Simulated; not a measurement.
This run works on a generated trial structure, not on a known crystal.

Input and command of a plane-wave DFT calculation:

```yaml
crystal:
  lattice:
    - [2.958818105, 0.0, 0.0]
    - [0.0, 2.685272834, 4.3186207777]
    - [0.0, -2.685272834, 4.3186207777]
  atoms:
    - { symbol: Ga, position: [0.0, 0.4559835182, 0.4559835182] }
    - { symbol: Ni, position: [0.5, 0.809760419, 0.809760419] }
    - { symbol: O, position: [0.5, 0.5778716287, 0.5778716287] }
    - { symbol: O, position: [0.0, 0.0458462957, 0.6007381384] }
    - { symbol: O, position: [0.0, 0.6007381384, 0.0458462957] }
basis:
  ecutwfc: 420
kpoints:
  mp_grid: { grid: [12, 8, 8] }
hamiltonian:
  xc: pbe
scf:
  occupations: { method: gaussian, width: 0.01 }
output:
  forces: true
  stress: true
  eigenvalues: true
relax:
  adjacent_minimum: "off"
  f_tol: 0.01
  max_steps: 40
  cell: { stress_tol: 0.05 }
```

```bash
dft run input.yaml --threads 1 --pin off --max-ram 2560MiB --backend cpu --events-out ev --progress --plain --runs-dir out
```

Processor: Arm Neoverse V2, 1 thread, on a host shared with other jobs.

Question: Estimate time, memory and problem size.

Answer: About 4.8 min, peak memory 0.51 GiB. It solves 30 bands at 147 k points (after reduction by symmetry) with about 1335 plane waves (on the last cell), in 83 SCF iterations over 9 ionic steps.
